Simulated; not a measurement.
A run. Input:

Input:
```yaml
crystal:
  lattice:
    - [12.5603202232, 0.0, 0.0]
    - [0.0, 6.3237815855, 0.0]
    - [0.0, 0.0, 10.9696500489]
  atoms:
    - { symbol: Ga, position: [0.7682549309, 0.6460407719, 0.1146334123] }
    - { symbol: Ga, position: [0.2317450691, 0.3539592281, 0.6146334123] }
    - { symbol: Ga, position: [0.7317450691, 0.1460407719, 0.6146334123] }
    - { symbol: Ga, position: [0.2682549309, 0.8539592281, 0.1146334123] }
    - { symbol: Ga, position: [0.818259717, 0.1530971651, 0.2812652596] }
    - { symbol: Ga, position: [0.181740283, 0.8469028349, 0.7812652596] }
    - { symbol: Ga, position: [0.681740283, 0.6530971651, 0.7812652596] }
    - { symbol: Ga, position: [0.318259717, 0.3469028349, 0.2812652596] }
    - { symbol: Sn, position: [0.5388786786, 0.5493372176, 0.4834582882] }
    - { symbol: Sn, position: [0.4611213214, 0.4506627824, 0.9834582882] }
    - { symbol: Sn, position: [0.9611213214, 0.0493372176, 0.9834582882] }
    - { symbol: Sn, position: [0.0388786786, 0.9506627824, 0.4834582882] }
    - { symbol: Sn, position: [0.0201706075, 0.5530668828, 0.2550059339] }
    - { symbol: Sn, position: [0.9798293925, 0.4469331172, 0.7550059339] }
    - { symbol: Sn, position: [0.4798293925, 0.0530668828, 0.7550059339] }
    - { symbol: Sn, position: [0.5201706075, 0.9469331172, 0.2550059339] }
    - { symbol: S, position: [0.6723818584, 0.4791815152, 0.9654374198] }
    - { symbol: S, position: [0.3276181416, 0.5208184848, 0.4654374198] }
    - { symbol: S, position: [0.8276181416, 0.9791815152, 0.4654374198] }
    - { symbol: S, position: [0.1723818584, 0.0208184848, 0.9654374198] }
    - { symbol: S, position: [0.2281391562, 0.5053392138, 0.8011626428] }
    - { symbol: S, position: [0.7718608438, 0.4946607862, 0.3011626428] }
    - { symbol: S, position: [0.2718608438, 0.0053392138, 0.3011626428] }
    - { symbol: S, position: [0.7281391562, 0.9946607862, 0.8011626428] }
    - { symbol: S, position: [0.5608300646, 0.1462177048, 0.538678794] }
    - { symbol: S, position: [0.4391699354, 0.8537822952, 0.038678794] }
    - { symbol: S, position: [0.9391699354, 0.6462177048, 0.038678794] }
    - { symbol: S, position: [0.0608300646, 0.3537822952, 0.538678794] }
    - { symbol: S, position: [0.5064468832, 0.6435200085, 0.7217817826] }
    - { symbol: S, position: [0.4935531168, 0.3564799915, 0.2217817826] }
    - { symbol: S, position: [0.9935531168, 0.1435200085, 0.2217817826] }
    - { symbol: S, position: [0.0064468832, 0.8564799915, 0.7217817826] }
    - { symbol: S, position: [0.7123831087, 0.9894965353, 0.1390764667] }
    - { symbol: S, position: [0.2876168913, 0.0105034647, 0.6390764667] }
    - { symbol: S, position: [0.7876168913, 0.4894965353, 0.6390764667] }
    - { symbol: S, position: [0.2123831087, 0.5105034647, 0.1390764667] }
kpoints:
  mp_grid: { grid: [3, 5, 3] }
hamiltonian:
  xc: r2scan
  pseudopotentials: { kind: paw }
scf:
  occupations: { method: gaussian, width: 0.01 }
relax:
  f_tol: 0.01
  max_steps: 60
  cell: { stress_tol: 0.008 }
output: { eigenvalues: true }
```

Output (shortened):

```
Pseudopotential: Ga, paw, valence charge 13
Pseudopotential: Sn, paw, valence charge 14
Pseudopotential: S, paw, valence charge 6
Functional definition: r2SCAN
Crystal: 36 atoms, lattice volume = 871.305 Å³
Basis set: ecut = 500 eV, 22103 PW (Γ), exchange–correlation on 384×192×324 points (64 copies of the dense FFT grid, shifted against one another)
Bands: 204, of which v1, the nominal top of the filled ones, is band 168 counted from 1 (167 counted from 0)
Symmetry: 4 space group operations
Space group: Pna21 (ITA 33), of the structure as read, at distance tolerance 9.6e-5 Å
k-points: 12 of 45 (time reversal used)
SCF 1 converged in 9 iterations: F = -96772.300498 eV  dr2 = 6.69e-9
relax step   1: F+E_penalty+E_count = -96772.30049804 eV  Δ(F+E_penalty+E_count) = +0.000e0 eV  max|allowed force component| = 1.745e-2 eV/Å  Δτ_max = 0.0000 Å  P = +0.012 GPa  Ω = 871.305 Å³  (9 SCF iters, dr2 threshold 1.00e-7 eV, accepted)
Crystal: 36 atoms, lattice volume = 871.380 Å³
Basis set: ecut = 500 eV, 22111 PW (Γ), exchange–correlation on 384×192×324 points (64 copies of the dense FFT grid, shifted against one another)
SCF 2 converged in 6 iterations: F = -96772.301010 eV  dr2 = 1.62e-8
relax step   2: F+E_penalty+E_count = -96772.30101034 eV  Δ(F+E_penalty+E_count) = -5.123e-4 eV  max|allowed force component| = 1.272e-2 eV/Å  Δτ_max = 0.0078 Å  P = -0.011 GPa  Ω = 871.380 Å³  energy of the carried Pulay correction = -1.173e-5 eV  (6 SCF …
Crystal: 36 atoms, lattice volume = 871.362 Å³
Basis set: ecut = 500 eV, 22115 PW (Γ), exchange–correlation on 384×192×324 points (64 copies of the dense FFT grid, shifted against one another)
SCF 3 converged in 7 iterations: F = -96772.301322 eV  dr2 = 2.05e-9
relax step   3: F+E_penalty+E_count = -96772.30132174 eV  Δ(F+E_penalty+E_count) = -3.114e-4 eV  max|allowed force component| = 7.996e-3 eV/Å  Δτ_max = 0.0042 Å  P = -0.010 GPa  Ω = 871.362 Å³  energy of the carried Pulay correction = -8.984e-6 eV  (7 SCF …
Crystal: 36 atoms, lattice volume = 871.749 Å³
Basis set: ecut = 500 eV, 22143 PW (Γ), exchange–correlation on 384×192×324 points (64 copies of the dense FFT grid, shifted against one another)
SCF 4 converged in 9 iterations: F = -96772.301251 eV  dr2 = 1.78e-10
relax step   4: F+E_penalty+E_count = -96772.30125108 eV  Δ(F+E_penalty+E_count) = +7.065e-5 eV  max|allowed force component| = 1.117e-2 eV/Å  Δτ_max = 0.0089 Å  P = -0.018 GPa  Ω = 871.749 Å³  energy of the carried Pulay correction = -6.988e-5 eV  (9 SCF …
Crystal: 36 atoms, lattice volume = 871.437 Å³
Basis set: ecut = 500 eV, 22123 PW (Γ), exchange–correlation on 384×192×324 points (64 copies of the dense FFT grid, shifted against one another)
SCF 5 converged in 10 iterations: F = -96772.301490 eV  dr2 = 1.75e-12
relax step   5: F+E_penalty+E_count = -96772.30148988 eV  Δ(F+E_penalty+E_count) = -1.681e-4 eV  max|allowed force component| = 1.525e-3 eV/Å  Δτ_max = 0.0043 Å  P = +0.003 GPa  Ω = 871.437 Å³  energy of the carried Pulay correction = -2.074e-5 eV  (10 SCF iters, accepted)
Crystal: 36 atoms, lattice volume = 871.437 Å³
SCF 6 converged in 6 iterations: F = -96772.301511 eV  dr2 = 1.18e-12
relax step   6: F+E_penalty+E_count = -96772.30151109 eV  Δ(F+E_penalty+E_count) = -2.121e-5 eV  max|allowed force component| = 1.524e-3 eV/Å  Δτ_max = 0.0000 Å  P = +0.003 GPa  Ω = 871.437 Å³  stress off target by 3.83e-3 GPa  SCF on the basis re-selected at …
SCF converged after 6 iterations
Stability not checked: this state was not tested for a lower state beside it, because too few of the mixer's solves of this state at the end of the SCF gave a …
Free energy (F): -96772.301511 eV
Harris-Foulkes:  -96772.301511 eV  (|F-HF|=2.91e-11)
Internal energy: -96772.301511 eV  (E = F + TS)
E sigma→0 (E₀):  -96772.301511 eV
Fermi energy:    6.870849 eV
--- Per-component energies (eV) ---
  E_band       = -1953.860457
  E_kinetic    = 4524.381241
  E_local      = -30297.385825  (includes V_loc(G=0)·N_el)
  E_nonlocal   = 3737.085604
  E_hartree    = 14758.843089
  E_xc         = -5329.180425
  E_vxc        = -3194.262138  (∫ρ·V_xc dr)
  E_paw        = -61490.375102  (= ΣΔE_a)
  E_vpaw       = -6407.062881  (= ΣTr[D̂ρ^β])
  E_aug_tail   = -0.000314  (compensation charges beyond the density's cutoff)
  E_vtau       = 165.697584  (kinetic-family band-sum trace: ∫τ·v_τ [+ j·A + Jᵃ·Aᵃ] dr)
  E_ewald      = -22674.132443
  E_core_change = -1.537335  (= ΣΔE_core)
  E_smearing   =  0.000000  (= −TS)
  E_closure    =  0.000000  (closes the sum)
  Σ components = -96772.301511   (vs F -96772.301511, Δ=0.00e0)
--- Forces (eV/Å), atoms counted from 1 ---
  atom   1  Ga     0.00013307     0.00118488     0.00024708
  atom   2  Ga    -0.00013307    -0.00118488     0.00024708
  atom   3  Ga    -0.00013307     0.00118488     0.00024708
  atom   4  Ga     0.00013307    -0.00118488     0.00024708
  atom   5  Ga     0.00004728     0.00093596    -0.00062090
  atom   6  Ga    -0.00004728    -0.00093596    -0.00062090
  atom   7  Ga    -0.00004728     0.00093596    -0.00062090
  atom   8  Ga     0.00004728    -0.00093596    -0.00062090
  atom   9  Sn    -0.00092208     0.00093173     0.00099625
  atom  10  Sn     0.00092208    -0.00093173     0.00099625
  atom  11  Sn     0.00092208     0.00093173     0.00099625
  atom  12  Sn    -0.00092208    -0.00093173     0.00099625
  atom  13  Sn     0.00093466     0.00148537     0.00079536
  atom  14  Sn    -0.00093466    -0.00148537     0.00079536
  atom  15  Sn    -0.00093466     0.00148537     0.00079536
  atom  16  Sn     0.00093466    -0.00148537     0.00079536
  atom  17  S     -0.00117564    -0.00044064    -0.00108375
  atom  18  S      0.00117564     0.00044064    -0.00108375
  atom  19  S      0.00117564    -0.00044064    -0.00108375
  atom  20  S     -0.00117564     0.00044064    -0.00108375
  atom  21  S      0.00083245    -0.00118140     0.00011243
  atom  22  S     -0.00083245     0.00118140     0.00011243
  atom  23  S     -0.00083245    -0.00118140     0.00011243
  atom  24  S      0.00083245     0.00118140     0.00011243
  atom  25  S     -0.00058605     0.00011789     0.00037568
  atom  26  S      0.00058605    -0.00011789     0.00037568
  atom  27  S      0.00058605     0.00011789     0.00037568
  atom  28  S     -0.00058605    -0.00011789     0.00037568
  atom  29  S     -0.00008380    -0.00051597     0.00025070
  atom  30  S      0.00008380     0.00051597     0.00025070
  atom  31  S      0.00008380    -0.00051597     0.00025070
  atom  32  S     -0.00008380     0.00051597     0.00025070
  atom  33  S      0.00152441     0.00042681    -0.00106609
  atom  34  S     -0.00152441    -0.00042681    -0.00106609
  atom  35  S     -0.00152441     0.00042681    -0.00106609
  atom  36  S      0.00152441    -0.00042681    -0.00106609
  max |Σ_I F_I| component: 2.70e-5 eV/Å
--- Stress (GPa, compression-positive) ---
        0.000664       0.000000       0.000000
        0.000000       0.003662       0.000000
        0.000000       0.000000       0.003825
  P = ⅓ Tr σ = 0.0027 GPa (0.027 kbar)
--- Band table (eV; the first three rows and the last of 12) ---
  k-point 0: bands = ["-15.8488", "-15.8488", "-15.8466", "-15.8466", "-15.8459", "-15.8458", "-15.8437", "-15.8437", "-15.8262", "-15.8262", "-15.8244", "-15.8243", "-15.8211", "-15.8209", "-15.8193", "-15.8193", "-15.8073", "-15.8073", "-15.8034", …
  k-point 1: bands = ["-15.8482", "-15.8482", "-15.8472", "-15.8471", "-15.8453", "-15.8452", "-15.8442", "-15.8442", "-15.8256", "-15.8256", "-15.8247", "-15.8247", "-15.8209", "-15.8208", "-15.8201", "-15.8200", "-15.8062", "-15.8062", "-15.8043", …
  k-point 2: bands = ["-15.8485", "-15.8485", "-15.8466", "-15.8466", "-15.8453", "-15.8452", "-15.8438", "-15.8437", "-15.8260", "-15.8259", "-15.8241", "-15.8241", "-15.8212", "-15.8211", "-15.8192", "-15.8192", "-15.8072", "-15.8071", "-15.8039", …
  k-point 11: bands = ["-15.8477", "-15.8477", "-15.8471", "-15.8471", "-15.8441", "-15.8441", "-15.8439", "-15.8438", "-15.8252", "-15.8252", "-15.8242", "-15.8242", "-15.8204", "-15.8204", "-15.8196", "-15.8195", "-15.8070", "-15.8070", "-15.8048", …
--- Relaxed structure (5 steps of the walk, 4 accepted, 1 SCFs on fresh bases) ---
  F+E_penalty+E_count = -96772.30151109 eV   max|allowed force component| = 1.524e-3 eV/Å   (the final SCF, on the basis selected at the relaxed cell)
  cell:  # Å, volume = 871.4369 Å³
    - [12.552708581020655, 0.0, 0.0]
    - [0.0, 6.325773948098796, 2.6585747459758994e-19]
    - [0.0, 4.611739700034716e-19, 10.974501736558524]
  atoms:
    - { symbol: Ga, position: [0.7690845231851988, 0.6465293168808477, 0.11453797027920329] }
    - { symbol: Ga, position: [0.23091547681480104, 0.35347068311915236, 0.6145379702792032] }
    - { symbol: Ga, position: [0.7309154768148011, 0.14652931688084772, 0.6145379702792032] }
    - { symbol: Ga, position: [0.269084523185199, 0.8534706831191523, 0.11453797027920329] }
    - { symbol: Ga, position: [0.8184854238983729, 0.15412232188148348, 0.2809910023751921] }
    - { symbol: Ga, position: [0.1815145761016273, 0.8458776781185164, 0.7809910023751921] }
    - { symbol: Ga, position: [0.6815145761016271, 0.6541223218814837, 0.7809910023751921] }
    - { symbol: Ga, position: [0.31848542389837275, 0.34587767811851655, 0.2809910023751921] }
    - { symbol: Sn, position: [0.5379232332345238, 0.5495260023679123, 0.48387905947412774] }
    - { symbol: Sn, position: [0.46207676676547627, 0.4504739976320878, 0.9838790594741277] }
    - { symbol: Sn, position: [0.9620767667654764, 0.049526002367912283, 0.9838790594741277] }
    - { symbol: Sn, position: [0.03792323323452375, 0.9504739976320878, 0.48387905947412774] }
    - { symbol: Sn, position: [0.02128446858064923, 0.5530662632485768, 0.2552057902674845] }
    - { symbol: Sn, position: [0.9787155314193506, 0.44693373675142334, 0.7552057902674846] }
    - { symbol: Sn, position: [0.47871553141935086, 0.05306626324857676, 0.7552057902674846] }
    - { symbol: Sn, position: [0.5212844685806491, 0.9469337367514231, 0.2552057902674845] }
    - { symbol: S, position: [0.6734279270032477, 0.47968682662317697, 0.9652034931930287] }
    - { symbol: S, position: [0.32657207299675234, 0.520313173376823, 0.46520349319302867] }
    - { symbol: S, position: [0.8265720729967524, 0.9796868266231769, 0.46520349319302867] }
    - { symbol: S, position: [0.17342792700324766, 0.02031317337682309, 0.9652034931930287] }
    - { symbol: S, position: [0.22807718083662543, 0.504750985187363, 0.8009615097780146] }
    - { symbol: S, position: [0.7719228191633747, 0.49524901481263706, 0.30096150977801456] }
    - { symbol: S, position: [0.2719228191633746, 0.004750985187362909, 0.30096150977801456] }
    - { symbol: S, position: [0.7280771808366254, 0.9952490148126373, 0.8009615097780146] }
    - { symbol: S, position: [0.5598689043627515, 0.1464374024288158, 0.5390793679823649] }
    - { symbol: S, position: [0.44013109563724845, 0.8535625975711842, 0.03907936798236495] }
    - { symbol: S, position: [0.9401310956372484, 0.6464374024288156, 0.03907936798236495] }
    - { symbol: S, position: [0.05986890436275153, 0.3535625975711842, 0.5390793679823649] }
    - { symbol: S, position: [0.5059780685323453, 0.6435565505685517, 0.7220879995401344] }
    - { symbol: S, position: [0.4940219314676548, 0.35644344943144834, 0.22208799954013436] }
    - { symbol: S, position: [0.9940219314676546, 0.14355655056855166, 0.22208799954013436] }
    - { symbol: S, position: [0.005978068532345329, 0.8564434494314485, 0.7220879995401344] }
    - { symbol: S, position: [0.7129658680492668, 0.990035869839806, 0.1385538070104497] }
    - { symbol: S, position: [0.28703413195073324, 0.009964130160194267, 0.6385538070104496] }
    - { symbol: S, position: [0.7870341319507331, 0.49003586983980574, 0.6385538070104496] }
    - { symbol: S, position: [0.2129658680492668, 0.5099641301601943, 0.1385538070104497] }
```

Cost: around 50 core-minutes (rough) on shared cores.

Space group Pna2_1. The workflow started from a Materials Project entry (that database holds measured and hypothetical structures alike); the Crystallography Open Database files this formula in space group No. 33, but the cells were not matched. Whether it is the stable phase at ambient conditions was not checked. The cell was relaxed with r²SCAN under the symmetry of its start; its stability against distortions is not shown here. Scalar-relativistic: spin–orbit coupling is off unless named, which matters more the heavier the elements.

Potentials: the later of the program's two PAW sets.

The program is a plane-wave DFT code.
